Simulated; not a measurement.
Input file for the program:

Input:
```yaml
crystal:
  lattice:
    - [3.2931948244, 0.0, 0.0]
    - [-1.6465974122, 2.8519903776, 0.0]
    - [0.0, 0.0, 5.7364414465]
  atoms:
    - { symbol: Ta, position: [0.0, 0.0, 0.0] }
    - { symbol: S, position: [0.6666666667, 0.3333333333, 0.7322545258] }
    - { symbol: S, position: [0.3333333333, 0.6666666667, 0.2677454742] }
kpoints:
  mp_grid: { grid: [14, 14, 7] }
basis: { xc_grid: 2 }
hamiltonian:
  xc: lda
  pseudopotentials: { paw: { folder: ./paw }, kind: paw }
scf:
  occupations: { method: gaussian, width: 0.05 }
relax:
  f_tol: 0.002
  max_steps: 60
  cell: { stress_tol: 0.015 }
output: { eigenvalues: true }
```

Output (shortened):

```
Pseudopotential: Ta, paw, valence charge 13
Pseudopotential: S, paw, valence charge 6
Functional definition: SPW92
Crystal: 3 atoms, lattice volume = 53.878 Å³
Basis set: ecut = 420 eV, 1051 PW (Γ), exchange–correlation on 48×48×80 points (8 copies of the dense FFT grid, shifted against one another)
Bands: 17, of which v1, the nominal top of the filled ones, is band 13 counted from 1 (12 counted from 0)
Symmetry: 12 space group operations
Space group: P-3m1 (ITA 164), of the structure as read, at distance tolerance 3.8e-5 Å
k-points: 144 of 1372
SCF iter   1: F=—  HF=-11427.536404 eV  |F-HF|=—  |Δ(HF+E_count)|=         —  Δρ=6.48e-2  dr2=9.69e0  ethr=3.10e-3  ⟨swp⟩=6.2  Hψ=15006  notcnv=0
preconditioner: auto → Kerker (q_TF=auto, 2.401 Å⁻¹)
SCF iter   2: F=—  HF=-11426.510508 eV  |F-HF|=—  |Δ(HF+E_count)|=    1.03e0  Δρ=3.85e-2  dr2=4.04e0  ethr=3.10e-3  ⟨swp⟩=3.0  Hψ=4500  notcnv=0  defer=36
SCF iter   3: F=—  HF=-11425.779120 eV  |F-HF|=—  |Δ(HF+E_count)|=   7.31e-1  Δρ=8.94e-3  dr2=8.52e-2  ethr=3.10e-3  ⟨swp⟩=3.4  Hψ=4750  notcnv=0  defer=36
SCF iter   4: F=—  HF=-11425.758959 eV  |F-HF|=—  |Δ(HF+E_count)|=   2.02e-2  Δρ=2.20e-3  dr2=4.88e-3  ethr=3.41e-4  ⟨swp⟩=2.4  Hψ=4916  notcnv=0  defer=42
SCF iter   5: F=—  HF=-11425.758089 eV  |F-HF|=—  |Δ(HF+E_count)|=   8.71e-4  Δρ=1.03e-3  dr2=9.31e-4  ethr=1.95e-5  ⟨swp⟩=2.2  Hψ=3392  notcnv=0  defer=42
SCF iter   6: F=—  HF=-11425.757962 eV  |F-HF|=—  |Δ(HF+E_count)|=   1.26e-4  Δρ=1.87e-4  dr2=2.97e-5  ethr=3.72e-6  ⟨swp⟩=2.0  Hψ=3515  notcnv=0  defer=42
SCF iter   7: F=—  HF=-11425.757964 eV  |F-HF|=—  |Δ(HF+E_count)|=   1.76e-6  Δρ=3.85e-5  dr2=1.64e-6  ethr=1.19e-7  ⟨swp⟩=2.2  Hψ=3441  notcnv=0  defer=42
SCF iter   8: F=-11425.757964 eV  HF=-11425.757964 eV  |F-HF|=1.19e-8  |Δ(HF+E_count)|=   2.07e-8  Δρ=1.12e-5  dr2=8.36e-8  ethr=4.00e-10  ⟨swp⟩=7.2  Hψ=14296  notcnv=0
SCF 1 converged in 8 iterations: F = -11425.757964 eV  dr2 = 8.36e-8
relax step   1: F+E_penalty+E_count = -11425.75796396 eV  Δ(F+E_penalty+E_count) = +0.000e0 eV  max|allowed force component| = 7.160e-3 eV/Å  Δτ_max = 0.0000 Å  P = -0.119 GPa  Ω = 53.878 Å³  (8 SCF iters, dr2 threshold 1.00e-7 eV, accepted)
Crystal: 3 atoms, lattice volume = 53.573 Å³
iter 1 solved again at ethr=3.86e-6 eV; its pass at ethr=3.10e-3 eV (dr2=9.65e-4 eV) is discarded
SCF iter   1: F=—  HF=-11425.758254 eV  |F-HF|=—  |Δ(HF+E_count)|=         —  Δρ=6.70e-4  dr2=1.03e-3  ethr=3.86e-6  ⟨swp⟩=2.6  Hψ=15016  notcnv=0
preconditioner: auto → none
SCF iter   2: F=—  HF=-11425.758069 eV  |F-HF|=—  |Δ(HF+E_count)|=   1.84e-4  Δρ=2.86e-4  dr2=8.01e-5  ethr=3.86e-6  ⟨swp⟩=2.0  Hψ=3371  notcnv=0
SCF iter   3: F=—  HF=-11425.758047 eV  |F-HF|=—  |Δ(HF+E_count)|=   2.26e-5  Δρ=1.22e-4  dr2=7.37e-6  ethr=3.20e-7  ⟨swp⟩=2.0  Hψ=3434  notcnv=0
SCF iter   4: F=—  HF=-11425.758046 eV  |F-HF|=—  |Δ(HF+E_count)|=   1.03e-6  Δρ=3.15e-5  dr2=2.01e-7  ethr=2.95e-8  ⟨swp⟩=2.2  Hψ=3297  notcnv=0
iter 5 did not close the SCF: its close was put off for the readings that it lacked (scf_convergence_deferred on its scf_iter line)
SCF iter   5: F=-11425.758046 eV  HF=-11425.758046 eV  |F-HF|=1.50e-9  |Δ(HF+E_count)|=   6.13e-9  Δρ=4.69e-6  dr2=5.62e-9  ethr=8.04e-10  ⟨swp⟩=2.2  Hψ=3809  notcnv=0
SCF iter   6: F=-11425.758046 eV  HF=-11425.758046 eV  |F-HF|=4.00e-11  |Δ(HF+E_count)|=  7.13e-10  Δρ=5.23e-7  dr2=6.99e-11  ethr=2.25e-11  ⟨swp⟩=3.0  Hψ=9091  notcnv=0
SCF 2 converged in 6 iterations: F = -11425.758046 eV  dr2 = 6.99e-11
relax step   2: F+E_penalty+E_count = -11425.75804578 eV  Δ(F+E_penalty+E_count) = -8.182e-5 eV  max|allowed force component| = 1.815e-2 eV/Å  Δτ_max = 0.0073 Å  P = +0.071 GPa  Ω = 53.573 Å³  energy of the carried Pulay correction = +8.459e-5 eV  (6 SCF …
Crystal: 3 atoms, lattice volume = 53.752 Å³
iter 1 solved again at ethr=1.44e-6 eV; its pass at ethr=3.10e-3 eV (dr2=3.61e-4 eV) is discarded
SCF iter   1: F=—  HF=-11425.758159 eV  |F-HF|=—  |Δ(HF+E_count)|=         —  Δρ=4.04e-4  dr2=3.85e-4  ethr=1.44e-6  ⟨swp⟩=2.6  Hψ=14756  notcnv=0
preconditioner: auto → none
SCF iter   2: F=—  HF=-11425.758091 eV  |F-HF|=—  |Δ(HF+E_count)|=   6.80e-5  Δρ=1.74e-4  dr2=3.00e-5  ethr=1.44e-6  ⟨swp⟩=2.0  Hψ=3370  notcnv=0
SCF iter   3: F=—  HF=-11425.758082 eV  |F-HF|=—  |Δ(HF+E_count)|=   8.77e-6  Δρ=7.47e-5  dr2=2.81e-6  ethr=1.20e-7  ⟨swp⟩=2.0  Hψ=3434  notcnv=0
SCF iter   4: F=—  HF=-11425.758081 eV  |F-HF|=—  |Δ(HF+E_count)|=   1.03e-6  Δρ=1.90e-5  dr2=7.36e-8  ethr=1.13e-8  ⟨swp⟩=2.2  Hψ=3294  notcnv=0
SCF iter   5: F=—  HF=-11425.758081 eV  |F-HF|=—  |Δ(HF+E_count)|=   1.84e-9  Δρ=2.90e-6  dr2=2.15e-9  ethr=2.94e-10  ⟨swp⟩=2.2  Hψ=3861  notcnv=0
SCF iter   6: F=—  HF=-11425.758081 eV  |F-HF|=—  |Δ(HF+E_count)|=  2.02e-10  Δρ=2.91e-7  dr2=2.04e-11  ethr=8.60e-12  ⟨swp⟩=2.2  Hψ=4020  notcnv=0
SCF iter   7: F=-11425.758081 eV  HF=-11425.758081 eV  |F-HF|=1.82e-12  |Δ(HF+E_count)|=  3.64e-12  Δρ=7.56e-8  dr2=1.63e-12  ethr=1.00e-12  ⟨swp⟩=6.9  Hψ=11551  notcnv=0
SCF 3 converged in 7 iterations: F = -11425.758081 eV  dr2 = 1.63e-12
relax step   3: F+E_penalty+E_count = -11425.75808099 eV  Δ(F+E_penalty+E_count) = -1.170e-4 eV  max|allowed force component| = 1.422e-3 eV/Å  Δτ_max = 0.0029 Å  P = -0.027 GPa  Ω = 53.752 Å³  energy of the carried Pulay correction = +3.491e-5 eV  (7 SCF iters, accepted)
Crystal: 3 atoms, lattice volume = 53.696 Å³
iter 1 solved again at ethr=7.75e-8 eV; its pass at ethr=3.10e-3 eV (dr2=1.94e-5 eV) is discarded
SCF iter   1: F=—  HF=-11425.758112 eV  |F-HF|=—  |Δ(HF+E_count)|=         —  Δρ=1.13e-4  dr2=1.94e-5  ethr=7.75e-8  ⟨swp⟩=2.8  Hψ=15749  notcnv=0
preconditioner: auto → none
SCF iter   2: F=—  HF=-11425.758110 eV  |F-HF|=—  |Δ(HF+E_count)|=   1.81e-6  Δρ=4.88e-5  dr2=2.22e-6  ethr=7.75e-8  ⟨swp⟩=2.0  Hψ=3416  notcnv=0
SCF iter   3: F=—  HF=-11425.758107 eV  |F-HF|=—  |Δ(HF+E_count)|=   2.76e-6  Δρ=2.27e-5  dr2=1.58e-7  ethr=8.90e-9  ⟨swp⟩=2.1  Hψ=3505  notcnv=0
SCF iter   4: F=—  HF=-11425.758107 eV  |F-HF|=—  |Δ(HF+E_count)|=   2.25e-8  Δρ=5.74e-6  dr2=7.93e-9  ethr=6.31e-10  ⟨swp⟩=2.2  Hψ=3612  notcnv=0
iter 5 did not close the SCF: its close was put off for the readings that it lacked (scf_convergence_deferred on its scf_iter line)
SCF iter   5: F=-11425.758107 eV  HF=-11425.758107 eV  |F-HF|=1.09e-10  |Δ(HF+E_count)|=  1.13e-10  Δρ=8.85e-7  dr2=2.84e-10  ethr=3.17e-11  ⟨swp⟩=1.8  Hψ=3121  notcnv=0
SCF iter   6: F=-11425.758107 eV  HF=-11425.758107 eV  |F-HF|=1.09e-11  |Δ(HF+E_count)|=  3.64e-12  Δρ=1.08e-7  dr2=4.77e-12  ethr=1.14e-12  ⟨swp⟩=2.5  Hψ=8455  notcnv=0
SCF 4 converged in 6 iterations: F = -11425.758107 eV  dr2 = 4.77e-12
relax step   4: F+E_penalty+E_count = -11425.75810703 eV  Δ(F+E_penalty+E_count) = -2.604e-5 eV  max|allowed force component| = 9.490e-4 eV/Å  Δτ_max = 0.0015 Å  P = -0.003 GPa  Ω = 53.696 Å³  energy of the carried Pulay correction = +5.042e-5 eV  (6 SCF …
Crystal: 3 atoms, lattice volume = 53.696 Å³
iter 1 solved again at ethr=1.34e-6 eV; its pass at ethr=3.10e-3 eV (dr2=3.36e-4 eV) is discarded
SCF iter   1: F=—  HF=-11425.758053 eV  |F-HF|=—  |Δ(HF+E_count)|=         —  Δρ=6.33e-6  dr2=1.67e-8  ethr=1.34e-6  ⟨swp⟩=3.0  Hψ=21604  notcnv=0
preconditioner: auto → none
SCF iter   2: F=—  HF=-11425.758053 eV  |F-HF|=—  |Δ(HF+E_count)|=   3.06e-8  Δρ=5.20e-6  dr2=2.70e-8  ethr=6.66e-11  ⟨swp⟩=4.0  Hψ=6048  notcnv=0
SCF iter   3: F=—  HF=-11425.758053 eV  |F-HF|=—  |Δ(HF+E_count)|=   5.72e-9  Δρ=3.08e-6  dr2=4.10e-9  ethr=6.66e-11  ⟨swp⟩=2.0  Hψ=3103  notcnv=0
SCF iter   4: F=—  HF=-11425.758053 eV  |F-HF|=—  |Δ(HF+E_count)|=  7.60e-10  Δρ=4.43e-7  dr2=3.42e-11  ethr=1.64e-11  ⟨swp⟩=2.1  Hψ=3407  notcnv=0
SCF iter   5: F=—  HF=-11425.758053 eV  |F-HF|=—  |Δ(HF+E_count)|=  5.46e-12  Δρ=2.30e-7  dr2=5.74e-11  ethr=1.00e-12  ⟨swp⟩=2.1  Hψ=3172  notcnv=0
SCF iter   6: F=—  HF=-11425.758053 eV  |F-HF|=—  |Δ(HF+E_count)|=  1.27e-11  Δρ=1.13e-7  dr2=1.04e-11  ethr=1.00e-12  ⟨swp⟩=1.0  Hψ=2453  notcnv=0
SCF iter   7: F=-11425.758053 eV  HF=-11425.758053 eV  |F-HF|=9.09e-12  |Δ(HF+E_count)|=  5.46e-12  Δρ=3.88e-8  dr2=1.28e-12  ethr=1.00e-12  ⟨swp⟩=6.8  Hψ=10859  notcnv=0
SCF 5 converged in 7 iterations: F = -11425.758053 eV  dr2 = 1.28e-12
relax step   5: F+E_penalty+E_count = -11425.75805284 eV  Δ(F+E_penalty+E_count) = +5.419e-5 eV  max|allowed force component| = 9.412e-4 eV/Å  Δτ_max = 0.0000 Å  P = -0.004 GPa  Ω = 53.696 Å³  stress off target by 1.13e-2 GPa  SCF on the basis re-selected at …
basis re-selected at this cell: Δ(F+E_penalty+E_count) = +5.419e-5 eV, ΔP =  0.000 GPa vs the last step
the relaxation is at rest under the 12 symmetry operations that the run kept from its start: a minimum is not shown …
SCF converged after 7 iterations
Free energy (F): -11425.758053 eV
Harris-Foulkes:  -11425.758053 eV  (|F-HF|=9.09e-12)
Internal energy: -11425.757077 eV  (E = F + TS)
E sigma→0 (E₀):  -11425.757565 eV
Entropy (-TS):   -0.000976 eV (-0.325 meV/atom)
Fermi energy:    11.264479 eV
--- Per-component energies (eV) ---
  E_band       = -168.230355
  E_kinetic    = 607.492729
  E_local      = -1276.841791  (includes V_loc(G=0)·N_el)
  E_nonlocal   = 65.872329
  E_hartree    = 482.630939
  E_xc         = -496.082676
  E_vxc        = -401.478316  (∫ρ·V_xc dr)
  E_paw        = -9211.814564  (= ΣΔE_a)
  E_vpaw       = -128.537310  (= ΣTr[D̂ρ^β])
  E_aug_tail   = 0.000109  (compensation charges beyond the density's cutoff)
  E_ewald      = -1597.579544
  E_core_change = 0.565392  (= ΣΔE_core)
  E_smearing   = -0.000976  (= −TS)
  E_closure    =  0.000000  (closes the sum)
  Σ components = -11425.758053   (vs F -11425.758053, Δ=0.00e0)
  [band-id]    e_kinetic+e_local+e_nonlocal+2·e_hartree+e_vxc+e_vpaw+e_augmentation_tail = -168.230372   (vs E_band -168.230355, Δ=-1.71e-5)
--- Forces (eV/Å), atoms counted from 1 ---
  atom   1  Ta     0.00000000     0.00000000     0.00000000
  atom   2  S      0.00000000     0.00000000     0.00094125
  atom   3  S      0.00000000     0.00000000    -0.00094125
  max |Σ_I F_I| component: 0.0 eV/Å
--- Stress (GPa, compression-positive) ---
        0.000000       0.000000       0.000000
        0.000000       0.000000       0.000000
        0.000000       0.000000      -0.011348
  P = ⅓ Tr σ = -0.0038 GPa (-0.038 kbar)
--- Band table (eV; the first three rows and the last of 144) ---
  k-point 0: bands = ["-57.2924", "-23.7829", "-23.7161", "-23.7161", "-3.8914", "-1.6730", "3.9486", "7.4678", "7.4678", "10.3047", "10.8252", "10.8252", "11.1374", "11.4714", "11.4714", "15.0686", "15.0686"]
  k-point 1: bands = ["-57.2924", "-23.7830", "-23.7161", "-23.7161", "-3.8267", "-1.8127", "4.1868", "7.4779", "7.4779", "9.5596", "10.7744", "10.7744", "11.4627", "11.4627", "11.6680", "15.1844", "15.1844"]
  k-point 2: bands = ["-57.2924", "-23.7832", "-23.7161", "-23.7161", "-3.6485", "-2.1458", "4.8078", "7.5012", "7.5012", "8.4559", "10.6655", "10.6655", "11.4427", "11.4427", "12.1797", "15.4543", "15.4543"]
  k-point 143: bands = ["-57.2735", "-23.9878", "-23.9337", "-23.7043", "-1.6088", "-1.4084", "5.4121", "5.7265", "6.2317", "7.2476", "7.6571", "7.9643", "12.0909", "12.7591", "13.1639", "16.1689", "17.0377"]
--- Relaxed structure (4 steps of the walk, 3 accepted, 1 SCFs on fresh bases) ---
  F+E_penalty+E_count = -11425.75805284 eV   max|allowed force component| = 9.412e-4 eV/Å   (the final SCF, on the basis selected at the relaxed cell)
  cell:  # Å, volume = 53.6957 Å³
    - [3.291301705770629, 0.0, 0.0]
    - [-1.6456508528853144, 2.850350888716421, -2.9597209122669936e-19]
    - [0.0, -5.953128679789646e-19, 5.723652779627542]
  atoms:
    - { symbol: Ta, position: [0.0, -1.6474738218111523e-83, -2.0590230357872116e-84] }
    - { symbol: S, position: [0.6666666666666666, 0.3333333333333332, 0.7314903209759771] }
    - { symbol: S, position: [0.3333333333333332, 0.6666666666666664, 0.26850967902402306] }
```

Cost: about 40 core-seconds (a rough figure) on shared cores.

This is a known high-temperature phase of the composition, computed here at zero pressure and temperature. The LDA relaxation kept the symmetry of its start; its stability against distortions is not shown here. The run is not spin-polarised. A crystal of weakly bound layers computed without a dispersion correction: the cell and the soft elastic constants depend strongly on that. Scalar-relativistic: spin–orbit coupling is off unless named, which matters more the heavier the elements.

Potentials: the earlier of the program's two PAW sets. The files were generated under PBE; for other functionals the program regenerates the frozen cores, and for LDA and PBEsol the local potential too.

The program is a plane-wave DFT code.
